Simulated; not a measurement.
According to DFT-r²SCAN+D4 with PAW potentials, Mn in the bcc (W type) structure (Im-3m) relaxes to a = 3.089 Å.

Electronic character: metallic (no gap). The magnetic state found is antiferromagnetic.

This is a known high-temperature phase of the composition, computed here at zero pressure and temperature. The r²SCAN+D4 relaxation kept the symmetry of its start, as lowered by the spin order; whether a distortion lowers the energy is not shown. Magnetic state: antiferromagnetic, chosen from 3 collinear starts compared on coarse meshes (ties went to the first, and starts can fall back to one state), not a proven ground state. Other orbital occupations within this spin state were not tried. The pairwise dispersion correction was not fitted to metals.

Potentials: the later of the program's two PAW sets.
